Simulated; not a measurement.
## Two-dimensional NbGe$_{2}$N$_{4}$, first-principles data

NbGe2N4:
```yaml
crystal:
  lattice:
    - [3.08105, 0.00000, 0.00000]
    - [-1.54053, 2.66827, 0.00000]
    - [0.00000, 0.00000, 41.00000]
  atoms:
    - { symbol: N, position: [0.33333, 0.66667, 0.40989] }
    - { symbol: Ge, position: [0.66667, 0.33333, 0.42448] }
    - { symbol: N, position: [0.66667, 0.33333, 0.47033] }
    - { symbol: Nb, position: [0.00000, 0.00000, 0.50000] }
    - { symbol: N, position: [0.66667, 0.33333, 0.52967] }
    - { symbol: Ge, position: [0.66667, 0.33333, 0.57552] }
    - { symbol: N, position: [0.33333, 0.66667, 0.59011] }
```
The run is spin-polarised; directions of the spins, atom by atom: 0 0 0 ↑ 0 0 0.
The layer is periodic in x and y and isolated along z.

Method: PBE (plane waves, PAW). Lattice and atoms are relaxed at this level; other levels are named.

**Structure**

```json
{
  "In-plane lattice": "a = 3.081 Å",
  "distance_between_the_outermost_nuclei": "7.39 Å"
}
```

**Electronic structure**

```json
{
 "electronic_character": "metallic",
 "work_function": "5.61 eV"
}
```

**Magnetism**

```json
{
 "magnetic_order": "ferromagnetic",
 "net_moment": "0.10 μB per atom"
}
```

Space group P-6m2 (MA2Z4 (prismatic core, outer Z over the empty site)-type). The layer was typed in or built on a layer type; whether it exists free-standing was not checked. Symmetry was held in the PBE relaxation; its stability against distortions is not shown here. Magnetic state: ferromagnetic, the only order run, not a proven ground state. The cell computed holds one magnetic atom, so no antiferromagnetic order was within reach. No Hubbard U is applied.

Potentials: the later of the program's two PAW sets.
